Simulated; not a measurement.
ZnS:
```cif
data_S2Zn2
_chemical_formula_sum 'Zn2 S2'
_space_group_name_H-M_alt 'P63mc'
_space_group_IT_number 186
_space_group_name_Hall 'P 6c -2c'
_cell_length_a 3.73838
_cell_length_b 3.73838
_cell_length_c 6.14288
_cell_angle_alpha 90.000
_cell_angle_beta 90.000
_cell_angle_gamma 120.000
loop_
_atom_site_label
_atom_site_type_symbol
_atom_site_symmetry_multiplicity
_atom_site_Wyckoff_symbol
_atom_site_fract_x
_atom_site_fract_y
_atom_site_fract_z
_atom_site_occupancy
Zn1 Zn 2 b 0.33333 0.66667 0.49954 1
S1 S 2 b 0.33333 0.66667 0.12566 1
```

This is the LDA-relaxed structure.

**Question.** All from DFT-LDA with PAW potentials, unless another level is named. Give the Born charges (a third of the trace).

**Answer.** Zn +1.87, S -1.87 e.

**Question.** And the electronic dielectric constant ε∞ (DFPT)?

**Answer.** 6.07 (xx = yy), 6.23 (zz).

**Question.** Predict the static dielectric constant ε0 (ions relaxed, cell fixed).

**Answer.** 8.48 (xx = yy), 9.02 (zz).

Space group P6_3mc (wurtzite). Symmetry was held in the LDA relaxation; phonons on a q-mesh show no instability.

Potentials: the later of the program's two PAW sets.
